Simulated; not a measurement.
Input file for the program:

Input:
```yaml
crystal:
  lattice:
    - [15.651366207, 0.0, 0.0]
    - [0.0, 3.730425922, 0.0]
    - [0.0, 0.0, 3.7728581216]
  atoms:
    - { symbol: W, position: [0.5949644536, 0.25, 0.4745367347] }
    - { symbol: W, position: [0.4050355464, 0.75, 0.5254632653] }
    - { symbol: W, position: [0.9050355464, 0.75, 0.9745367347] }
    - { symbol: W, position: [0.0949644536, 0.25, 0.0254632653] }
    - { symbol: O, position: [0.7026967905, 0.25, 0.4852652316] }
    - { symbol: O, position: [0.2973032095, 0.75, 0.5147347684] }
    - { symbol: O, position: [0.7973032095, 0.75, 0.9852652316] }
    - { symbol: O, position: [0.2026967905, 0.25, 0.0147347684] }
    - { symbol: O, position: [0.4381517305, 0.25, 0.4979085006] }
    - { symbol: O, position: [0.5618482695, 0.75, 0.5020914994] }
    - { symbol: O, position: [0.0618482695, 0.75, 0.9979085006] }
    - { symbol: O, position: [0.9381517305, 0.25, 0.0020914994] }
    - { symbol: O, position: [0.5772075488, 0.25, 0.9906248815] }
    - { symbol: O, position: [0.4227924512, 0.75, 0.0093751185] }
    - { symbol: O, position: [0.9227924512, 0.75, 0.4906248815] }
    - { symbol: O, position: [0.0772075488, 0.25, 0.5093751185] }
kpoints:
  mp_grid: { grid: [2, 8, 7] }
hamiltonian:
  xc: pbesol
  pseudopotentials: { paw: { folder: ./paw }, kind: paw }
scf:
  occupations: { method: fixed }
dielectric: {}
```

Output (shortened):

```
Pseudopotential: W, paw, valence charge 14
Pseudopotential: O, paw, valence charge 6
Functional definition: PBEsol
Crystal: 16 atoms, lattice volume = 220.283 Å³
Basis set: ecut = 420 eV, 4293 PW (Γ), exchange–correlation on 216×60×60 points (8 copies of the dense FFT grid, shifted against one another)
Bands: 80, of which v1, the nominal top of the filled ones, is band 64 counted from 1 (63 counted from 0)
Symmetry: 8 space group operations
k-points: 58 of 112 (irreducible under 1 space group operation, time reversal used)
SCF iter   1: F=—  HF=-47768.912591 eV  |F-HF|=—  |Δ(HF+E_count)|=         —  Δρ=1.06e-1  dr2=2.34e1  ethr=3.10e-3  ⟨swp⟩=4.8  Hψ=14700  notcnv=0  defer=700
preconditioner: auto → Resta (q_TF=auto, 2.492 Å⁻¹)
SCF iter   2: F=—  HF=-47764.310000 eV  |F-HF|=—  |Δ(HF+E_count)|=    4.60e0  Δρ=4.96e-2  dr2=3.84e0  ethr=3.10e-3  ⟨swp⟩=2.9  Hψ=8564  notcnv=0  defer=726
SCF iter   3: F=—  HF=-47763.805172 eV  |F-HF|=—  |Δ(HF+E_count)|=   5.05e-1  Δρ=2.49e-2  dr2=9.92e-1  ethr=3.00e-3  ⟨swp⟩=2.0  Hψ=6026  notcnv=0  defer=682
SCF iter   4: F=—  HF=-47763.761370 eV  |F-HF|=—  |Δ(HF+E_count)|=   4.38e-2  Δρ=1.73e-2  dr2=8.30e-1  ethr=7.75e-4  ⟨swp⟩=2.2  Hψ=7388  notcnv=0  defer=764
SCF iter   5: F=—  HF=-47763.666628 eV  |F-HF|=—  |Δ(HF+E_count)|=   9.47e-2  Δρ=3.45e-3  dr2=3.65e-2  ethr=6.49e-4  ⟨swp⟩=2.1  Hψ=5367  notcnv=0  defer=788
SCF iter   6: F=—  HF=-47763.679809 eV  |F-HF|=—  |Δ(HF+E_count)|=   1.32e-2  Δρ=2.00e-3  dr2=9.04e-3  ethr=2.85e-5  ⟨swp⟩=2.0  Hψ=7114  notcnv=0  defer=804
SCF iter   7: F=—  HF=-47763.683157 eV  |F-HF|=—  |Δ(HF+E_count)|=   3.35e-3  Δρ=5.27e-4  dr2=7.25e-4  ethr=7.06e-6  ⟨swp⟩=2.2  Hψ=6332  notcnv=0  defer=804
SCF iter   8: F=—  HF=-47763.684193 eV  |F-HF|=—  |Δ(HF+E_count)|=   1.04e-3  Δρ=2.01e-4  dr2=8.89e-5  ethr=5.66e-7  ⟨swp⟩=2.0  Hψ=6149  notcnv=0  defer=706
SCF iter  15: F=-47763.684108 eV  HF=-47763.684108 eV  |F-HF|=6.55e-11  |Δ(HF+E_count)|=  2.91e-11  Δρ=1.88e-7  dr2=9.11e-11  ethr=1.00e-12  ⟨swp⟩=8.5  Hψ=15750  notcnv=0
SCF 1 converged in 15 iterations: F = -47763.684108 eV  dr2 = 9.11e-11
NSCF: frozen V_eff on 4 k-points
DFPT response loops at Γ: preconditioner auto → none (the input reference at scf.mixing.eps_inf says where Resta's filter doesn't serve); β = 0.50 …
── the response to a field inside a basis, on 4×12×12 k-points: an SCF that follows is theirs, and a resumed run solves both again ──
Crystal: 16 atoms, lattice volume = 220.283 Å³
Bands: 65, of which v1, the nominal top of the filled ones, is band 64 counted from 1 (63 counted from 0)
k-points: 72 of 576
SCF iter   1: F=—  HF=-47763.438180 eV  |F-HF|=—  |Δ(HF+E_count)|=         —  Δρ=3.36e-4  dr2=8.20e-5  ethr=1.00e-1
preconditioner: auto → Resta (q_TF=auto, 2.492 Å⁻¹)
SCF iter   2: F=—  HF=-47763.438195 eV  |F-HF|=—  |Δ(HF+E_count)|=   1.51e-5  Δρ=1.83e-4  dr2=2.47e-5  ethr=6.41e-8
SCF iter   3: F=—  HF=-47763.438204 eV  |F-HF|=—  |Δ(HF+E_count)|=   8.43e-6  Δρ=4.93e-5  dr2=5.23e-6  ethr=1.93e-8
SCF iter   4: F=—  HF=-47763.438203 eV  |F-HF|=—  |Δ(HF+E_count)|=   9.19e-7  Δρ=1.09e-5  dr2=2.09e-7  ethr=4.08e-9
SCF iter   5: F=-47763.438203 eV  HF=-47763.438203 eV  |F-HF|=4.41e-8  |Δ(HF+E_count)|=   1.06e-7  Δρ=6.14e-6  dr2=8.58e-8  ethr=1.63e-10
SCF 1 converged in 5 iterations: F = -47763.438203 eV  dr2 = 8.58e-8
DFPT response loops at Γ: mixed as the last ones told, above
SCF converged after 15 iterations
Free energy (F): -47763.684108 eV
Harris-Foulkes:  -47763.684108 eV  (|F-HF|=6.55e-11)
Internal energy: -47763.684108 eV  (E = F + TS)
E sigma→0 (E₀):  -47763.684108 eV
Fermi energy:    5.672433 eV
--- Per-component energies (eV) ---
  E_band       = -1414.007739
  E_kinetic    = 3669.821134
  E_local      = -11378.100078  (includes V_loc(G=0)·N_el)
  E_nonlocal   = 544.095462
  E_hartree    = 4456.320220
  E_xc         = -1894.468856
  E_vxc        = -1988.931589  (∫ρ·V_xc dr)
  E_paw        = -35685.774236  (= ΣΔE_a)
  E_vpaw       = -1173.542705  (= ΣTr[D̂ρ^β])
  E_aug_tail   = 0.009822  (compensation charges beyond the density's cutoff)
  E_ewald      = -7476.898461
  E_core_change = 1.310886  (= ΣΔE_core)
  E_smearing   =  0.000000  (= −TS)
  E_closure    = 0.000000  (closes the sum)
  Σ components = -47763.684108   (vs F -47763.684108, Δ=0.00e0)
  [band-id]    e_kinetic+e_local+e_nonlocal+2·e_hartree+e_vxc+e_vpaw+e_augmentation_tail = -1414.007515   (vs E_band -1414.007739, Δ=2.23e-4)
--- Band table (eV; the first three rows and the last of 58) ---
  k-point 0: bands = ["-68.4898", "-68.4898", "-68.4878", "-68.4878", "-33.0008", "-33.0003", "-32.9449", "-32.9445", "-32.7641", "-32.7641", "-32.7460", "-32.7460", "-32.7396", "-32.7396", "-32.7348", "-32.7347", "-12.7854", "-12.7739", "-12.1392", …
  k-point 1: bands = ["-68.4898", "-68.4898", "-68.4878", "-68.4878", "-32.9999", "-32.9996", "-32.9442", "-32.9439", "-32.7633", "-32.7633", "-32.7549", "-32.7549", "-32.7498", "-32.7498", "-32.7452", "-32.7452", "-12.7070", "-12.6962", "-12.0754", …
  k-point 2: bands = ["-68.4898", "-68.4898", "-68.4878", "-68.4878", "-32.9981", "-32.9979", "-32.9428", "-32.9425", "-32.7889", "-32.7889", "-32.7834", "-32.7834", "-32.7615", "-32.7615", "-32.7434", "-32.7434", "-12.5773", "-12.5697", "-12.0091", …
  k-point 57: bands = ["-68.4882", "-68.4882", "-68.4882", "-68.4882", "-32.9688", "-32.9688", "-32.9688", "-32.9688", "-32.8344", "-32.8344", "-32.8344", "-32.8344", "-32.8082", "-32.8082", "-32.8082", "-32.8082", "-11.2616", "-11.2616", "-11.2616", …
--- Dielectric response (ions clamped): 3 representative field directions + reference, inside a basis on a mesh of 576 k-points (Σ response iterations 21) ---
  ε∞ (high-frequency dielectric tensor):
        3.522953     0.000000     0.000000
        0.000000     5.597334     0.000000
        0.000000     0.000000     6.551656
  Born effective charges Z* (e; rows j = field, columns β = displacement):
    site 0:
         4.03589    0.00000    0.20048
         0.00000    8.15899    0.00000
         0.09438    0.00000    9.85012
    site 1:
         4.03589    0.00000    0.20048
         0.00000    8.15899    0.00000
         0.09438    0.00000    9.85012
    site 2:
         4.03589    0.00000   -0.20048
         0.00000    8.15899    0.00000
        -0.09438    0.00000    9.85012
    site 3:
         4.03589    0.00000   -0.20048
         0.00000    8.15899    0.00000
        -0.09438    0.00000    9.85012
    site 4:
        -2.02355    0.00000   -0.07161
         0.00000   -0.48346    0.00000
        -0.09541    0.00000   -0.75665
    site 5:
        -2.02355    0.00000   -0.07161
         0.00000   -0.48346    0.00000
        -0.09541    0.00000   -0.75665
    site 6:
        -2.02355    0.00000    0.07161
         0.00000   -0.48346    0.00000
         0.09541    0.00000   -0.75665
    site 7:
        -2.02355    0.00000    0.07161
         0.00000   -0.48346    0.00000
         0.09541    0.00000   -0.75665
    site 8:
        -1.38911    0.00000    0.06394
         0.00000   -6.12439    0.00000
         0.11600    0.00000   -1.62054
    site 9:
        -1.38911    0.00000    0.06394
         0.00000   -6.12439    0.00000
         0.11600    0.00000   -1.62054
    site 10:
        -1.38911    0.00000   -0.06394
         0.00000   -6.12439    0.00000
        -0.11600    0.00000   -1.62054
    site 11:
        -1.38911    0.00000   -0.06394
         0.00000   -6.12439    0.00000
        -0.11600    0.00000   -1.62054
    site 12:
        -0.62323    0.00000   -0.19427
         0.00000   -1.55114    0.00000
        -0.12135    0.00000   -7.47293
    site 13:
        -0.62323    0.00000   -0.19427
         0.00000   -1.55114    0.00000
        -0.12135    0.00000   -7.47293
    site 14:
        -0.62323    0.00000    0.19427
         0.00000   -1.55114    0.00000
         0.12135    0.00000   -7.47293
    site 15:
        -0.62323    0.00000    0.19427
         0.00000   -1.55114    0.00000
         0.12135    0.00000   -7.47293
  Z* charge neutrality: 2.219e-2 e pre-enforcement
  solved inside a basis spanned on kpoints, on 4×12×12 k-points, taken by the longest dipole's decay: ε∞ is read to err by 3.7e-2, Z* by 8.4e-2 e (field_mesh …
```

Cost: roughly 22 core-minutes on shared cores.

Space group Pnma. The start of the workflow was typed in or built on a structure type; the Crystallography Open Database files this formula in space group No. 62, but the cells were not matched. Its standing as an ambient phase is unchecked. The PBEsol relaxation kept the symmetry of its start; its stability against distortions is not shown here. No spin polarisation was allowed. No Hubbard U is applied. A crystal of weakly bound layers computed without a dispersion correction: the cell and the soft elastic constants depend strongly on that. Scalar-relativistic: spin–orbit coupling is off unless named, which matters more the heavier the elements.

Potentials: the earlier of the program's two PAW sets. The files were generated under PBE; for other functionals the program regenerates the frozen cores, and for LDA and PBEsol the local potential too.

The program is a plane-wave DFT code.
